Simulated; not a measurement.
Input file for the program:

Input:
```yaml
crystal:
  lattice:
    - [3.6083493696, 0.0, 0.0]
    - [-1.8041746848, 3.1249222198, 0.0]
    - [0.0, 0.0, 6.5504912885]
  atoms:
    - { symbol: Ti, position: [0.3333333333, 0.6666666667, 0.0334516425] }
    - { symbol: Te, position: [0.0, 0.0, 0.7486203229] }
    - { symbol: S, position: [0.6666666667, 0.3333333333, 0.2179280346] }
kpoints:
  mp_grid: { grid: [13, 13, 6] }
hamiltonian:
  xc: r2scan
  pseudopotentials: { paw: { folder: ./paw }, kind: paw }
scf:
  occupations: { method: gaussian, width: 0.05 }
relax:
  f_tol: 0.01
  max_steps: 60
  cell: { stress_tol: 0.008 }
output: { eigenvalues: true }
```

Output (shortened):

```
Pseudopotential: Ti, paw, valence charge 12
Pseudopotential: Te, paw, valence charge 16
Pseudopotential: S, paw, valence charge 6
Functional definition: r2SCAN
Crystal: 3 atoms, lattice volume = 73.862 Å³
Basis set: ecut = 500 eV, 1907 PW (Γ), exchange–correlation on 108×108×192 points (64 copies of the dense FFT grid, shifted against one another)
Bands: 21, of which v1, the nominal top of the filled ones, is band 17 counted from 1 (16 counted from 0)
Symmetry: 6 space group operations
Space group: P3m1 (ITA 156), of the structure as read, at distance tolerance 4.2e-5 Å
k-points: 112 of 1014 (time reversal used)
SCF iter   1: F=—  HF=-10409.582193 eV  |F-HF|=—  |Δ(HF+E_count)|=         —  Δρ=5.98e-2  dr2=9.09e0  dr2_τ=9.43e-2  ethr=3.10e-3  ⟨swp⟩=6.3  Hψ=11713  notcnv=0
preconditioner: auto → Resta (q_TF=auto, 2.397 Å⁻¹)
SCF iter   2: F=—  HF=-10409.114878 eV  |F-HF|=—  |Δ(HF+E_count)|=   4.67e-1  Δρ=5.78e-2  dr2=3.31e0  dr2_τ=2.68e-1  ethr=3.10e-3  ⟨swp⟩=3.7  Hψ=5523  notcnv=0
preconditioner: auto → LDOS
SCF iter   3: F=—  HF=-10408.697882 eV  |F-HF|=—  |Δ(HF+E_count)|=   4.17e-1  Δρ=2.81e-2  dr2=8.66e-1  dr2_τ=9.58e-3  ethr=3.10e-3  ⟨swp⟩=2.8  Hψ=4302  notcnv=0
SCF iter   4: F=—  HF=-10408.641364 eV  |F-HF|=—  |Δ(HF+E_count)|=   5.65e-2  Δρ=5.62e-3  dr2=2.10e-2  dr2_τ=9.22e-4  ethr=2.55e-3  ⟨swp⟩=2.3  Hψ=3208  notcnv=0
SCF iter   5: F=—  HF=-10408.647314 eV  |F-HF|=—  |Δ(HF+E_count)|=   5.95e-3  Δρ=2.48e-3  dr2=1.47e-2  dr2_τ=2.38e-4  ethr=6.19e-5  ⟨swp⟩=2.5  Hψ=4795  notcnv=0
SCF iter   6: F=—  HF=-10408.645860 eV  |F-HF|=—  |Δ(HF+E_count)|=   1.45e-3  Δρ=8.08e-4  dr2=8.37e-4  dr2_τ=3.84e-5  ethr=4.34e-5  ⟨swp⟩=1.8  Hψ=3169  notcnv=0
SCF iter   7: F=—  HF=-10408.645834 eV  |F-HF|=—  |Δ(HF+E_count)|=   2.61e-5  Δρ=1.59e-4  dr2=9.50e-6  dr2_τ=1.26e-6  ethr=2.46e-6  ⟨swp⟩=2.0  Hψ=2880  notcnv=0
SCF iter   8: F=—  HF=-10408.645841 eV  |F-HF|=—  |Δ(HF+E_count)|=   7.51e-6  Δρ=4.46e-5  dr2=1.12e-6  dr2_τ=6.82e-8  ethr=2.79e-8  ⟨swp⟩=2.0  Hψ=3245  notcnv=0
SCF iter  10: F=-10408.645843 eV  HF=-10408.645843 eV  |F-HF|=6.88e-9  |Δ(HF+E_count)|=   1.68e-8  Δρ=2.77e-6  dr2=1.02e-8  dr2_τ=7.20e-10  ethr=2.94e-10  ⟨swp⟩=5.5  Hψ=8934  notcnv=0
SCF 1 converged in 10 iterations: F = -10408.645843 eV  dr2 = 1.02e-8
relax step   1: F+E_penalty+E_count = -10408.64584256 eV  Δ(F+E_penalty+E_count) = +0.000e0 eV  max|allowed force component| = 1.382e-2 eV/Å  Δτ_max = 0.0000 Å  P = +0.023 GPa  Ω = 73.862 Å³  (10 SCF iters, dr2 threshold 1.00e-7 eV, accepted)
Crystal: 3 atoms, lattice volume = 74.046 Å³
iter 1 solved again at ethr=7.51e-7 eV; its pass at ethr=3.10e-3 eV (dr2=2.55e-4 eV) is discarded
SCF iter   1: F=—  HF=-10408.645640 eV  |F-HF|=—  |Δ(HF+E_count)|=         —  Δρ=3.04e-4  dr2=2.67e-4  dr2_τ=2.06e-4  ethr=7.51e-7  ⟨swp⟩=2.0  Hψ=15063  notcnv=0
preconditioner: auto → LDOS
SCF iter   2: F=—  HF=-10408.646124 eV  |F-HF|=—  |Δ(HF+E_count)|=   4.84e-4  Δρ=9.72e-4  dr2=2.55e-3  dr2_τ=4.12e-5  ethr=7.51e-7  ⟨swp⟩=2.0  Hψ=4154  notcnv=0  recentre
SCF iter   3: F=—  HF=-10408.645818 eV  |F-HF|=—  |Δ(HF+E_count)|=   3.06e-4  Δρ=1.38e-4  dr2=3.18e-5  dr2_τ=3.94e-7  ethr=7.51e-7  ⟨swp⟩=2.0  Hψ=3927  notcnv=0
SCF iter   4: F=—  HF=-10408.645816 eV  |F-HF|=—  |Δ(HF+E_count)|=   2.40e-6  Δρ=3.82e-5  dr2=5.81e-7  dr2_τ=5.10e-8  ethr=9.34e-8  ⟨swp⟩=2.0  Hψ=2618  notcnv=0
SCF iter   5: F=—  HF=-10408.645816 eV  |F-HF|=—  |Δ(HF+E_count)|=   1.23e-7  Δρ=6.89e-6  dr2=5.62e-8  dr2_τ=1.59e-9  ethr=1.71e-9  ⟨swp⟩=2.0  Hψ=3250  notcnv=0
SCF iter   6: F=-10408.645816 eV  HF=-10408.645816 eV  |F-HF|=9.04e-10  |Δ(HF+E_count)|=   7.21e-9  Δρ=1.87e-6  dr2=1.62e-9  dr2_τ=1.66e-10  ethr=3.51e-11  ⟨swp⟩=6.0  Hψ=10500  notcnv=0
SCF 2 converged in 6 iterations: F = -10408.645816 eV  dr2 = 1.62e-9
relax step   2: F+E_penalty+E_count = -10408.64581602 eV  Δ(F+E_penalty+E_count) = +2.654e-5 eV  max|allowed force component| = 1.162e-2 eV/Å  Δτ_max = 0.0041 Å  P = -0.003 GPa  Ω = 74.046 Å³  energy of the carried Pulay correction = -3.868e-5 eV  (6 SCF …
Crystal: 3 atoms, lattice volume = 73.995 Å³
iter 1 solved again at ethr=8.59e-8 eV; its pass at ethr=3.10e-3 eV (dr2=2.92e-5 eV) is discarded
SCF iter   1: F=—  HF=-10408.645809 eV  |F-HF|=—  |Δ(HF+E_count)|=         —  Δρ=1.29e-4  dr2=3.07e-5  dr2_τ=4.84e-5  ethr=8.59e-8  ⟨swp⟩=2.0  Hψ=14839  notcnv=0
preconditioner: auto → LDOS
SCF iter   2: F=—  HF=-10408.645879 eV  |F-HF|=—  |Δ(HF+E_count)|=   7.02e-5  Δρ=3.30e-4  dr2=2.96e-4  dr2_τ=4.66e-6  ethr=8.59e-8  ⟨swp⟩=2.2  Hψ=4091  notcnv=0  recentre
SCF iter   3: F=—  HF=-10408.645842 eV  |F-HF|=—  |Δ(HF+E_count)|=   3.73e-5  Δρ=4.63e-5  dr2=2.18e-6  dr2_τ=7.48e-8  ethr=8.59e-8  ⟨swp⟩=2.5  Hψ=3724  notcnv=0
SCF iter   4: F=—  HF=-10408.645843 eV  |F-HF|=—  |Δ(HF+E_count)|=   1.15e-6  Δρ=1.66e-5  dr2=1.43e-7  dr2_τ=1.07e-8  ethr=6.42e-9  ⟨swp⟩=2.1  Hψ=3081  notcnv=0
SCF iter   5: F=-10408.645843 eV  HF=-10408.645843 eV  |F-HF|=4.75e-10  |Δ(HF+E_count)|=   3.21e-8  Δρ=3.39e-6  dr2=5.81e-9  dr2_τ=4.51e-10  ethr=2.68e-11  ⟨swp⟩=4.8  Hψ=11838  notcnv=0
SCF 3 converged in 5 iterations: F = -10408.645843 eV  dr2 = 5.81e-9
relax step   3: F+E_penalty+E_count = -10408.64584281 eV  Δ(F+E_penalty+E_count) = -2.679e-5 eV  max|allowed force component| = 8.700e-3 eV/Å  Δτ_max = 0.0020 Å  P = -0.027 GPa  Ω = 73.995 Å³  energy of the carried Pulay correction = -2.799e-5 eV  (5 SCF …
Crystal: 3 atoms, lattice volume = 73.991 Å³
iter 1 solved again at ethr=6.33e-9 eV; its pass at ethr=3.10e-3 eV (dr2=2.15e-6 eV) is discarded
SCF iter   1: F=—  HF=-10408.645843 eV  |F-HF|=—  |Δ(HF+E_count)|=         —  Δρ=4.90e-5  dr2=2.09e-6  dr2_τ=8.49e-6  ethr=6.33e-9  ⟨swp⟩=2.0  Hψ=14859  notcnv=0
preconditioner: auto → LDOS
SCF iter   2: F=—  HF=-10408.645850 eV  |F-HF|=—  |Δ(HF+E_count)|=   7.14e-6  Δρ=7.09e-5  dr2=9.35e-6  dr2_τ=2.66e-7  ethr=6.14e-9  ⟨swp⟩=2.0  Hψ=4267  notcnv=0  recentre
SCF iter   3: F=—  HF=-10408.645849 eV  |F-HF|=—  |Δ(HF+E_count)|=   9.16e-7  Δρ=2.13e-5  dr2=9.26e-7  dr2_τ=1.89e-8  ethr=6.14e-9  ⟨swp⟩=2.0  Hψ=3119  notcnv=0
SCF iter   4: F=—  HF=-10408.645849 eV  |F-HF|=—  |Δ(HF+E_count)|=   9.58e-8  Δρ=4.86e-6  dr2=9.79e-9  dr2_τ=1.04e-9  ethr=2.72e-9  ⟨swp⟩=2.0  Hψ=2587  notcnv=0
SCF iter   5: F=-10408.645849 eV  HF=-10408.645849 eV  |F-HF|=3.55e-10  |Δ(HF+E_count)|=   6.29e-9  Δρ=7.39e-7  dr2=6.83e-10  dr2_τ=6.46e-11  ethr=6.23e-12  ⟨swp⟩=5.1  Hψ=8781  notcnv=0
SCF 4 converged in 5 iterations: F = -10408.645849 eV  dr2 = 6.83e-10
relax step   4: F+E_penalty+E_count = -10408.64584877 eV  Δ(F+E_penalty+E_count) = -5.961e-6 eV  max|allowed force component| = 1.142e-3 eV/Å  Δτ_max = 0.0007 Å  P = +0.001 GPa  Ω = 73.991 Å³  energy of the carried Pulay correction = -2.704e-5 eV  (5 SCF …
Crystal: 3 atoms, lattice volume = 73.991 Å³
iter 1 solved again at ethr=7.16e-7 eV; its pass at ethr=3.10e-3 eV (dr2=2.44e-4 eV) is discarded
SCF iter   1: F=—  HF=-10408.645872 eV  |F-HF|=—  |Δ(HF+E_count)|=         —  Δρ=1.35e-5  dr2=3.59e-9  dr2_τ=3.15e-9  ethr=7.16e-7  ⟨swp⟩=3.0  Hψ=18468  notcnv=0
preconditioner: auto → LDOS
SCF iter   2: F=—  HF=-10408.645875 eV  |F-HF|=—  |Δ(HF+E_count)|=   2.30e-6  Δρ=1.30e-6  dr2=1.73e-9  dr2_τ=1.54e-10  ethr=1.05e-11  ⟨swp⟩=4.1  Hψ=6638  notcnv=0
SCF iter   3: F=—  HF=-10408.645875 eV  |F-HF|=—  |Δ(HF+E_count)|=  1.73e-10  Δρ=1.48e-6  dr2=4.37e-9  dr2_τ=1.02e-10  ethr=5.10e-12  ⟨swp⟩=2.0  Hψ=3167  notcnv=0  recentre
SCF iter   4: F=—  HF=-10408.645875 eV  |F-HF|=—  |Δ(HF+E_count)|=  1.06e-10  Δρ=7.46e-7  dr2=7.60e-10  dr2_τ=2.38e-11  ethr=5.10e-12  ⟨swp⟩=2.0  Hψ=3126  notcnv=0
SCF iter   5: F=—  HF=-10408.645875 eV  |F-HF|=—  |Δ(HF+E_count)|=  5.28e-11  Δρ=1.82e-7  dr2=3.09e-11  dr2_τ=1.07e-12  ethr=2.24e-12  ⟨swp⟩=2.0  Hψ=2627  notcnv=0
SCF iter   6: F=-10408.645875 eV  HF=-10408.645875 eV  |F-HF|=0.00e0  |Δ(HF+E_count)|=  3.64e-12  Δρ=3.38e-8  dr2=6.27e-13  dr2_τ=3.68e-14  ethr=1.00e-12  ⟨swp⟩=4.8  Hψ=11030  notcnv=0
SCF 5 converged in 6 iterations: F = -10408.645875 eV  dr2 = 6.27e-13
relax step   5: F+E_penalty+E_count = -10408.64587474 eV  Δ(F+E_penalty+E_count) = -2.597e-5 eV  max|allowed force component| = 1.154e-3 eV/Å  Δτ_max = 0.0000 Å  P = +0.001 GPa  Ω = 73.991 Å³  stress off target by 5.29e-3 GPa  SCF on the basis re-selected at …
basis re-selected at this cell: Δ(F+E_penalty+E_count) = -2.597e-5 eV, ΔP = +0.000 GPa vs the last step
the relaxation is at rest under the 6 symmetry operations that the run kept from its start: a minimum is not shown …
SCF converged after 6 iterations
Free energy (F): -10408.645875 eV
Harris-Foulkes:  -10408.645875 eV  (|F-HF|=0.00e0)
Internal energy: -10408.645045 eV  (E = F + TS)
E sigma→0 (E₀):  -10408.645460 eV
Entropy (-TS):   -0.000830 eV (-0.277 meV/atom)
Fermi energy:    8.549241 eV
--- Per-component energies (eV) ---
  E_band       = -508.503035
  E_kinetic    = 556.872540
  E_local      = -3414.672720  (includes V_loc(G=0)·N_el)
  E_nonlocal   = 159.254076
  E_hartree    = 1562.363054
  E_xc         = -309.756146
  E_vxc        = -358.871840  (∫ρ·V_xc dr)
  E_paw        = -6362.926703  (= ΣΔE_a)
  E_vpaw       = -596.924843  (= ΣTr[D̂ρ^β])
  E_aug_tail   =  0.000000  (compensation charges beyond the density's cutoff)
  E_vtau       = 21.113640  (kinetic-family band-sum trace: ∫τ·v_τ [+ j·A + Jᵃ·Aᵃ] dr)
  E_ewald      = -2599.700796
  E_core_change = -0.078350  (= ΣΔE_core)
  E_smearing   = -0.000830  (= −TS)
  E_closure    = 0.000000  (closes the sum)
  Σ components = -10408.645875   (vs F -10408.645875, Δ=0.00e0)
  [band-id]    e_kinetic+e_local+e_nonlocal+2·e_hartree+e_vxc+e_vpaw+e_augmentation_tail+e_vtau = -508.503039   (vs E_band -508.503035, Δ=-3.89e-6)
--- Forces (eV/Å), atoms counted from 1 ---
  atom   1  Ti     0.00000000     0.00000000    -0.00115911
  atom   2  Te     0.00000000     0.00000000     0.00036416
  atom   3  S      0.00000000     0.00000000     0.00077984
  max |Σ_I F_I| component: 1.51e-5 eV/Å
--- Stress (GPa, compression-positive) ---
       -0.000524       0.000000       0.000000
        0.000000      -0.000524       0.000000
        0.000000       0.000000       0.005294
  P = ⅓ Tr σ = 0.0014 GPa (0.014 kbar)
--- Band table (eV; the first three rows and the last of 112) ---
  k-point 0: bands = ["-51.8226", "-29.0261", "-29.0261", "-28.9613", "-28.9613", "-28.9384", "-26.9970", "-26.9970", "-26.9647", "-5.8442", "-3.8294", "2.9783", "4.9922", "4.9922", "7.2211", "8.6899", "8.6899", "9.2871", "9.2871", "9.6297", "11.8793"]
  k-point 1: bands = ["-51.8226", "-29.0261", "-29.0261", "-28.9613", "-28.9613", "-28.9384", "-26.9970", "-26.9970", "-26.9647", "-5.8245", "-3.8760", "3.1647", "4.9946", "4.9946", "6.8653", "8.6876", "8.6876", "9.2667", "9.2667", "9.6978", "11.9177"]
  k-point 2: bands = ["-51.8226", "-29.0261", "-29.0261", "-28.9613", "-28.9613", "-28.9384", "-26.9970", "-26.9970", "-26.9647", "-5.7828", "-3.9699", "3.6355", "4.9994", "4.9994", "6.1207", "8.6827", "8.6827", "9.2272", "9.2272", "9.7887", "11.9941"]
  k-point 111: bands = ["-51.8162", "-29.0191", "-29.0138", "-28.9688", "-28.9667", "-28.9292", "-27.0561", "-27.0434", "-26.9391", "-4.8468", "-2.2085", "3.5380", "3.8058", "4.1756", "5.0049", "5.9297", "6.0946", "9.2657", "9.4222", "9.6157", "10.7995"]
--- Relaxed structure (4 steps of the walk, 4 accepted, 1 SCFs on fresh bases) ---
  F+E_penalty+E_count = -10408.64587474 eV   max|allowed force component| = 1.154e-3 eV/Å   (the final SCF, on the basis selected at the relaxed cell)
  cell:  # Å, volume = 73.9906 Å³
    - [3.6102766090937704, 0.0, 0.0]
    - [-1.8051383045468852, 3.1265912581639466, 0.0]
    - [0.0, 0.0, 6.554883045963788]
  atoms:
    - { symbol: Ti, position: [0.33333333333333326, 0.6666666666666665, 0.03356377020853512] }
    - { symbol: Te, position: [0.0, 0.0, 0.748955495769088] }
    - { symbol: S, position: [0.6666666666666665, 0.33333333333333326, 0.21748073402237691] }
```

Cost: roughly 2.5 core-minutes on shared cores.

The first step of the workflow began from a Materials Project structure, measured or hypothetical; the Crystallography Open Database copy checked does not list it. Its standing as an ambient phase is unchecked. The r²SCAN relaxation kept the symmetry of its start; whether a distortion lowers the energy is not shown. The run is not spin-polarised. A crystal of weakly bound layers computed without a dispersion correction: the cell and the soft elastic constants depend strongly on that. Spin–orbit coupling is left out wherever it is not named.

Potentials: the earlier of the program's two PAW sets. The files were generated under PBE; for other functionals the program regenerates the frozen cores, and for LDA and PBEsol the local potential too.

The program is a plane-wave DFT code.
